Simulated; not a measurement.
Mn3Sb (Pm-3m): ferro- and antiferromagnetic starts

Geometry: a structure as deposited in COD; nothing is relaxed.

The runs share PBE, 7×7×7 k mesh, Fermi–Dirac smearing of 0.05 eV. PAW means the program on its default frozen-core files; LAPW is all-electron LAPW. Site moments are integrated in spheres about the atoms, whose radii differ between the methods.

The first input and its command:

```yaml
crystal:
  lattice:
    - [4.0017, 0.0, 0.0]
    - [0.0, 4.0017, 0.0]
    - [0.0, 0.0, 4.0017]
  atoms:
    - { symbol: Mn, position: [0.0, 0.5, 0.5], spin: 4.0 }
    - { symbol: Mn, position: [0.5, 0.0, 0.5], spin: 4.0 }
    - { symbol: Mn, position: [0.5, 0.5, 0.0], spin: 4.0 }
    - { symbol: Sb, position: [0.0, 0.0, 0.0] }
magnetization:
  spin_polarized: true
kpoints:
  mp_grid: { grid: [7, 7, 7] }
scf:
  occupations: { method: fermi_dirac, width: 0.05 }
  lower_state_search: "off"
hamiltonian:
  xc: pbe
  pseudopotentials: { kind: paw }
output:
  forces: true
  stress: true
  eigenvalues: true
  populations: true
```

Command: `dft run input.yaml --threads 2 --pin off --max-ram 6144MiB --backend cpu --events-out ev --progress --plain --runs-dir out`

The input for «start Mn1↑ Mn2↑ Mn3↓» by LAPW differs from it in these lines, output keys apart:

```diff
-    - { symbol: Mn, position: [0.5, 0.5, 0.0], spin: 4.0 }
+    - { symbol: Mn, position: [0.5, 0.5, 0.0], spin: -4.0 }
-  pseudopotentials: { kind: paw }
+  pseudopotentials: { kind: all_electron, lapw: { basis_error: 0.001 } }
```

Energies count from the run that starts all moments parallel. Patterns list the atoms that start with 0.5 μB or more.

```json
{"start": "Mn1↑, Mn2↑, Mn3↑", "ΔF PAW (meV/atom)": "0.0", "ΔF LAPW (meV/atom)": "0.0", "largest moment, PAW (μB)": "?", "M, PAW (μB/cell)": "8.25", "order at the end, PAW": "kept", "P, PAW (GPa)": "-10.5"}
{"start": "Mn1↑, Mn2↑, Mn3↓", "ΔF PAW (meV/atom)": "-94.4", "ΔF LAPW (meV/atom)": "-94.5", "largest moment, PAW (μB)": "?", "M, PAW (μB/cell)": "2.40", "order at the end, PAW": "kept", "P, PAW (GPa)": "-6.9"}
{"start": "no spin polarisation", "ΔF PAW (meV/atom)": "+513.9", "ΔF LAPW (meV/atom)": "–", "largest moment, PAW (μB)": "0.00", "M, PAW (μB/cell)": "0.00", "order at the end, PAW": "–", "P, PAW (GPa)": "-25.2"}
```

Task: What belongs in the row "Mn1↑, Mn2↑, Mn3↓", column "largest moment, PAW (μB)"?

Result: 3.45.

Task: Fill in "largest moment, PAW (μB)" for the row "Mn1↑, Mn2↑, Mn3↑".

Result: 2.80.

The lowest of these ends as follows. Site moments (μB): Mn1 2.94, Mn2 2.94, Mn3 -3.45, Sb4 -0.02. Cell moment 2.40 μB. Orders of other supercells weren't tried and can lie lower.

This cell lies far from its zero-pressure volume, so the numbers describe the cell as given rather than the relaxed compound. The runs typed with the search for lower states off end where their start leads. Spin–orbit coupling is left out although heavy atoms are present. These are results for the start and cell typed. The real compound can order otherwise, in a larger cell, or not at all, since semilocal functionals at zero temperature often overstate magnetism.

Timing: 5 timed runs behind this (inputs of 4 atoms) needed 0.99 to 51 s of wall time each (median 10 s), on 2 threads of AMD EPYC 9R14 (Zen 4). The hosts were shared, so the times are rough. The program was a development build.
